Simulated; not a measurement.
**NbAs: stiffness from a series of strains**

```yaml
crystal:
  lattice:
    - [-1.72585, 1.72585, 5.84000]
    - [1.72585, -1.72585, 5.84000]
    - [1.72585, 1.72585, -5.84000]
  atoms:
    - { symbol: Nb, position: [0.75000, 0.75000, 0.00000] }
    - { symbol: Nb, position: [0.50000, 0.00000, 0.50000] }
    - { symbol: As, position: [0.16600, 0.16600, 0.00000] }
    - { symbol: As, position: [0.91600, 0.41600, 0.50000] }
```

Atom numbers follow the list: Nb1, Nb2, As3, As4.

The geometry is COD entry 1537320, unchecked; take it as a test cell.

Method: DFT, LDA, all-electron LAPW, scalar-relativistic.

The runs use a Γ-centred 15×15×15 k mesh, Fermi–Dirac smearing of 0.08 eV, basis error target 0.5 meV/atom, no spin polarisation.

The strain is applied along the Cartesian axes of the cell as listed (the other components stay zero). Fractional coordinates are held (clamped ions).

σ is the change of stress from the unstrained cell, whose pressure is -5.54 GPa (positive in compression); in σ tension is positive, so slopes are stress–strain coefficients at that pressure. In a metal the k mesh adds noise.

Only quantities that a quadratic follows smoothly over the whole series are listed; rougher ones are left out.

```
    εzz  σzz (GPa)  σxx (GPa)
-0.0200      -5.32      -2.13
-0.0100      -2.57      -1.03
 0.0000       0.00       0.00
 0.0200       4.63       1.88
```

Problem. Fit the series and read off the stiffness at zero strain.

Solution. Least-squares fits y = p0 + p1 x + p2 x² to the rows give σzz (GPa): p1 = 249, p2 = -870; σxx (GPa): p1 = 100, p2 = -320. So C33 = 249 GPa and C13 = 100 GPa, for these axes.

Problem. One run, at εzz = 0.0100, is withheld. Predict its row.

Solution. The fits give 2.40, 0.97; the run gave 2.40, 0.97.

Run times: 5 timed runs behind this (inputs of 4 atoms) needed 10 to 13 min of wall time each (median 11 min), on one thread of Intel Xeon Platinum 8259CL (Skylake/Cascade Lake) or Intel Xeon at 2.7 GHz. Launch command: `dft run input.yaml --threads 1 --pin off --max-ram 4096MiB --backend cpu --events-out ev --progress --plain --runs-dir out`. The hosts were shared, and the program was a development build.
